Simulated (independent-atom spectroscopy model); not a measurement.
# Core-loss edges of GaH₆N₂F₃

Material: GaH₆N₂F₃, density 2.543 g/cm³ (from a DFT-relaxed cell). Calculated core-loss signals from Born partial cross sections, each subshell integrated from its own tabulated edge; fine structure, white lines and giant resonances are missing. Listed are K, p, d and f edges from 35 to 3200 eV; where a pair is split by more than 0.35 of the window only the lower edge is given, and overlap of windows is ignored.

Input settings:

```yaml
task: "eels"
elements: ["Ga", "H", "N", "F"]
counts: [1, 6, 2, 3]
density: 2.543   # g/cm^3
beam_energy: 80   # keV
collection_angle: 20   # mrad
window: 100   # eV
```

Conditions: 80 keV beam, collection semi-angle 20 mrad, window 100 eV.

| edge (eV) | assignment | relative intensity | cross section (b) |
| --- | --- | --- | --- |
| 100 | Ga M2,3 | 100.0 | 24800 |
| 402 | N K | 33.8 | 4190 |
| 685 | F K | 15.0 | 1240 |
| 1116 | Ga L2,3 | 4.6 | 1130 |

**Question.** How do the shares of the listed intensity compare with the atomic fractions?

**Answer.** Ga: 68.2 % of the intensity, 8.3 % of the atoms; N: 22.0 % of the intensity, 16.7 % of the atoms; F: 9.8 % of the intensity, 25.0 % of the atoms. Partial cross sections fall steeply with edge energy. No peak is listed for H (not excited, outside the range or under the cut).
